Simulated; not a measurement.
InSb:
```cif
data_In2Sb2
_chemical_formula_sum 'In2 Sb2'
_space_group_name_H-M_alt 'P 1'
_space_group_IT_number 1
_cell_length_a 4.17345
_cell_length_b 4.17345
_cell_length_c 7.34891
_cell_angle_alpha 90.000
_cell_angle_beta 90.000
_cell_angle_gamma 120.000
loop_
_space_group_symop_operation_xyz
  'x, y, z'
loop_
_atom_site_label
_atom_site_type_symbol
_atom_site_fract_x
_atom_site_fract_y
_atom_site_fract_z
_atom_site_occupancy
In1 In 0.00000 0.00000 0.00000 1
In2 In 0.00000 0.00000 0.50000 1
Sb1 Sb 0.33333 0.66667 0.25000 1
Sb2 Sb 0.66667 0.33333 0.75000 1
```

Relaxed with PBEsol.

Task: Which orbitals make up the states near the Fermi level in plane-wave PAW PBEsol?

Result: Within 0.5 eV of the Fermi level: Sb 5p 64 %, In 5p 19 %, In 5s 11 %. Projections are on Löwdin-orthogonalised atomic valence shells; empty p or d shells of many metals are not among them.

Task: Tabulate the density of states.

Result: States/eV per cell of 4 atoms, in 0.25 eV bins, energy from the Fermi level.

| E (eV) | total | Sb 5p | In 5p | In 5s |
|---|---|---|---|---|
| -7.85 | 0.00 | 0.00 | 0.00 | 0.00 |
| -7.60 | 0.00 | 0.00 | 0.00 | 0.00 |
| -7.35 | 0.00 | 0.00 | 0.00 | 0.00 |
| -7.10 | 0.00 | 0.00 | 0.00 | 0.00 |
| -6.85 | 0.02 | 0.01 | 0.00 | 0.01 |
| -6.60 | 0.16 | 0.08 | 0.01 | 0.07 |
| -6.35 | 0.51 | 0.22 | 0.02 | 0.24 |
| -6.10 | 1.50 | 0.63 | 0.11 | 0.64 |
| -5.85 | 2.05 | 0.84 | 0.19 | 0.83 |
| -5.60 | 2.17 | 0.86 | 0.25 | 0.89 |
| -5.35 | 1.86 | 0.70 | 0.21 | 0.75 |
| -5.10 | 2.15 | 0.78 | 0.21 | 0.88 |
| -4.85 | 1.82 | 0.66 | 0.17 | 0.75 |
| -4.60 | 0.99 | 0.35 | 0.10 | 0.41 |
| -4.35 | 0.64 | 0.22 | 0.06 | 0.26 |
| -4.10 | 0.70 | 0.26 | 0.07 | 0.25 |
| -3.85 | 0.87 | 0.38 | 0.22 | 0.17 |
| -3.60 | 1.53 | 0.76 | 0.51 | 0.17 |
| -3.35 | 1.99 | 1.02 | 0.71 | 0.15 |
| -3.10 | 1.81 | 0.92 | 0.62 | 0.16 |
| -2.85 | 1.88 | 0.96 | 0.61 | 0.20 |
| -2.60 | 1.94 | 1.01 | 0.60 | 0.21 |
| -2.35 | 1.91 | 1.02 | 0.56 | 0.21 |
| -2.10 | 2.28 | 1.27 | 0.68 | 0.22 |
| -1.85 | 2.60 | 1.51 | 0.75 | 0.21 |
| -1.60 | 2.53 | 1.50 | 0.71 | 0.19 |
| -1.35 | 2.54 | 1.55 | 0.67 | 0.20 |
| -1.10 | 2.60 | 1.65 | 0.63 | 0.20 |
| -0.85 | 2.72 | 1.80 | 0.61 | 0.19 |
| -0.60 | 2.57 | 1.75 | 0.54 | 0.17 |
| -0.35 | 2.04 | 1.36 | 0.43 | 0.15 |
| -0.10 | 1.96 | 1.26 | 0.40 | 0.20 |
| 0.15 | 2.48 | 1.56 | 0.46 | 0.33 |
| 0.40 | 2.06 | 1.29 | 0.35 | 0.32 |
| 0.65 | 1.51 | 0.84 | 0.28 | 0.31 |
| 0.90 | 0.90 | 0.35 | 0.22 | 0.26 |
| 1.15 | 0.99 | 0.37 | 0.25 | 0.30 |
| 1.40 | 1.34 | 0.52 | 0.29 | 0.39 |
| 1.65 | 1.54 | 0.60 | 0.33 | 0.44 |
| 1.90 | 1.92 | 0.75 | 0.40 | 0.53 |
| 2.15 | 1.50 | 0.55 | 0.38 | 0.38 |
| 2.40 | 1.37 | 0.32 | 0.60 | 0.21 |
| 2.65 | 1.85 | 0.30 | 1.01 | 0.16 |
| 2.90 | 2.00 | 0.29 | 1.16 | 0.11 |
| 3.15 | 2.50 | 0.43 | 1.39 | 0.12 |
| 3.40 | 2.94 | 0.53 | 1.56 | 0.14 |
| 3.65 | 2.48 | 0.44 | 1.33 | 0.09 |
| 3.90 | 2.87 | 0.55 | 1.55 | 0.08 |
| 4.15 | 3.24 | 0.67 | 1.71 | 0.07 |
| 4.40 | 2.50 | 0.56 | 1.21 | 0.04 |
| 4.65 | 2.63 | 0.60 | 1.27 | 0.04 |

Space group P6_3/mmc (NiAs type). The start of the workflow was typed in or built on a structure type; neither database checked (COD, Materials Project) lists it. It is not the phase usual at ambient conditions (space group No. 216). The PBEsol relaxation kept the symmetry of its start; of distortions, only those at the zone centre were tested. Spin–orbit coupling is left out wherever it is not named.

Potentials: the earlier of the program's two PAW sets. The files were generated under PBE; for other functionals the program regenerates the frozen cores, and for LDA and PBEsol the local potential too.
